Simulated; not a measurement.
Ti$_{3}$Si in space group Fm-3m (No. 225; Si on 4a, Ti on 4b, Ti on 8c) at seven volumes, the unnamed program at the HSE06 level (PAW), scaled uniformly. One row is withheld.

```
V (Å³/atom)  P (GPa)
-----------  -------
13.861         16.74
14.318         10.32
14.775          4.78
15.231         -0.01
15.688         -4.15
16.145             ?
16.602        -10.81
```

Problem. Fit the shown pressures and predict the withheld one.

Solution. P = (3/2)B₀(x^(7/2) − x^(5/2))[1 + (3/4)(B′ − 4)(x − 1)] with x = (V₀/V)^(2/3). Least squares on the six rows gives V₀ = 15.231 Å³/atom, B₀ = 148 GPa, B′ = 3.86. At V = 16.145, x = 0.9619 and P = -7.71 GPa. The run itself gave -7.72 GPa.

A made-up cell: these elements were put on the sites of a structure type; the Crystallography Open Database copy checked does not list it. Whether it is the stable phase at ambient conditions was not checked. Symmetry was held in the HSE06 relaxation; whether a distortion lowers the energy is not shown. No spin polarisation was allowed. The volume moved by -25 % from the start of the relaxation. The hybrid run found no gap, on a coarse k-mesh.

Potentials: the later of the program's two PAW sets.
